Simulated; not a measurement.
Relaxed TiPbO3 (tetragonal-perovskite type, space group P4mm):

```yaml
crystal:
  lattice:
    - [3.83878, 0.00000, 0.00000]
    - [0.00000, 3.83878, 0.00000]
    - [0.00000, 0.00000, 4.78233]
  atoms:
    - { symbol: Ti, position: [0.50000, 0.50000, 0.48112] }
    - { symbol: Pb, position: [0.00000, 0.00000, 0.04010] }
    - { symbol: O, position: [0.50000, 0.50000, 0.84495] }
    - { symbol: O, position: [0.50000, 0.00000, 0.36991] }
    - { symbol: O, position: [0.00000, 0.50000, 0.36991] }
```

Calculation: PBE (plane waves to 420 eV, PAW, scalar-relativistic). k mesh 7×7×6 (Γ-centred), Fermi-Dirac smearing 0.05 eV. Spin-orbit coupling is left out, though Pb is heavy. TiPbO3 is run without spin polarisation. TiPbO3 was relaxed with its symmetry unable to fall.

One atom of the cell was then moved (with its periodic images), all else fixed, and the forces (eV/Å) came out as:

```json
[
 {"atom": "Ti1", "Fx": "0.011", "Fy": "0.000", "Fz": "-0.003"},
 {"atom": "Pb2", "Fx": "-0.065", "Fy": "0.000", "Fz": "-0.060"},
 {"atom": "O3", "Fx": "-0.049", "Fy": "0.000", "Fz": "-0.015"},
 {"atom": "O4", "Fx": "0.735", "Fy": "0.000", "Fz": "0.078"},
 {"atom": "O5", "Fx": "-0.632", "Fy": "0.000", "Fz": "0.000"}
]
```

### Question
Which atom was moved, and by which vector (Å)?

### Answer
O4, by (-0.12, 0.00, 0.00), 0.12 Å in all.

(For displaced atoms, the force is minus the slope of the energy, and its curvature is a force constant, which sets phonon frequencies.)
